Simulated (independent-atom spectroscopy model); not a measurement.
Simulated ion backscattering from a thin film (Rutherford cross sections with L'Ecuyer screening, mean atomic weights, no energy loss or resonances); ideal resolution, and atoms about as light as the ion give no peak. Conditions: 2 MeV ⁴He ions, scattering angle 150°.

Question: Which composition gives this spectrum?

```
energy (keV)  relative intensity
        1655                66.6
        1679                39.4
        1799               100.0
```

In this model the signal per atom, relative to the largest, is 0.333 for the peak at 1655, 0.394 for the peak at 1679, 1.00 for the peak at 1799.

A. RbPrSe₂
B. Rb₂PrSe
C. Rb₂Pr₃Se
D. Rb₂Pr₃Se₄

Answer: A. Assignments: 1655 Se, 1679 Rb, 1799 Pr. Intensity over signal per atom gives Se 66.6/0.333 ≈ 200, Rb 39.4/0.394 ≈ 100, Pr 100.0/1.00 ≈ 100, in the ratio 2 : 1 : 1.
